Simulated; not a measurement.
All numbers below come from an electronic-structure code, DFT PBE, scalar-relativistic, plane waves, PAW. All cells share a 420 eV cutoff and Γ-centred k meshes spaced about 0.3 Å⁻¹ or finer (0.25 for metals, 2π included). No spin polarisation.

A search for Be3Cd2O3 relaxed 30 candidates briefly (structure types from databases with the species swapped, cells proposed by chemical analogy and random cells on Wyckoff sites, of up to 8 atoms; 3 more gave no result) and refined the best few, then tested the leader with random kicks and phonons.

The zero of energy is the elements' standard structures at the same level (O₂ as a molecule); no fitted shifts are applied.

**Question.** Which structure came out lowest?

**Answer.** Space group P3m1 (No. 156), trigonal, a = 2.752 Å, c = 17.358 Å. Around Be on its first site lie 3 O at 1.59 Å; Be on its second site has 3 O at 1.59 Å; Be on its third site is surrounded by 3 O at 1.59 Å; Cd on its first site has 6 Cd at 2.75 Å; O on its first site is surrounded by 3 Be at 1.59 Å; 3 more sites not described. It came from a cell proposed by chemical analogy (P3m1). The next of the refined candidates, in P-6m2 (No. 187), is level with it within the noise. Its energy over the elements is −1.89 eV/atom, and it has no gap on the mesh. It still has imaginary phonons, to 46i cm⁻¹, so a distorted form should lie lower (phonons of metals hang on the k mesh). With its atoms moved at random it came back.

```
Be Cd O
1.0
     2.75153    0.00000    0.00000
    -1.37576    2.38289    0.00000
     0.00000    0.00000   17.35753
Be Cd O
3 2 3
Direct
  0.00000 0.00000 0.34042
  0.33333 0.66667 0.18625
  0.00000 0.00000 0.03172
  0.00000 0.00000 0.59647
  0.66667 0.33333 0.78363
  0.00000 0.00000 0.18620
  0.33333 0.66667 0.03040
  0.33333 0.66667 0.34180
```

It is the lowest that this search found, not a proven ground state; larger cells weren't tried, and a mixture of other phases may lie lower. Weakly bound directions are ill-defined at this level, which has no dispersion term. The runs of the search kept here took about 240 CPU minutes on Intel(R) Xeon(R) Processor @ 2.70GHz, a shared host. Some types were kept out of the candidates beforehand, so the set may lack a known form.
